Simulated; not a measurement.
Hf2NTe2:
```
CELL_PARAMETERS angstrom
      3.48634     0.00000     0.00000
     -1.74317     3.01926     0.00000
      0.00000     0.00000    39.00000
ATOMIC_POSITIONS crystal
  Te 0.33333 0.66667 0.41764
  Hf 0.66667 0.33333 0.47050
  N  0.00000 0.00000 0.50000
  Hf 0.33333 0.66667 0.52950
  Te 0.66667 0.33333 0.58236
```
The layer is periodic in x and y and isolated along z.

Relaxed with r²SCAN+D4. Special points in fractions of this cell's reciprocal vectors: Γ (0.000, 0.000, 0.000); M (0.500, 0.000, 0.000); K (0.333, 0.333, 0.000).

Problem. List the band energies nearest the Fermi level at these points for the unnamed program at the r²SCAN+D4 with spin–orbit coupling level (PAW).

Solution. In eV from the Fermi level; about four levels below and three above (degenerate sets whole), none deeper than 8.9 eV; points with the same levels are listed once.

```csv
k,below,above
Γ,-4.34 -4.34 -2.98 -2.98,0.04 0.04 0.15 0.15
M,-0.76 -0.76 -0.58 -0.58,2.23 2.23 2.96 2.96
K,-2.76 -2.76 -2.64 -2.64,0.95 0.95 1.06 1.06
```

Space group P-3m1 (M2XT2 MXene (fcc sites)-type). The layer was typed in or built on a layer type; whether it exists free-standing was not checked. The cell was relaxed with r²SCAN+D4 under the symmetry of its start; whether a distortion lowers the energy is not shown. The workflow began spin-polarised and lost its moments.

Potentials: the later of the program's two PAW sets.
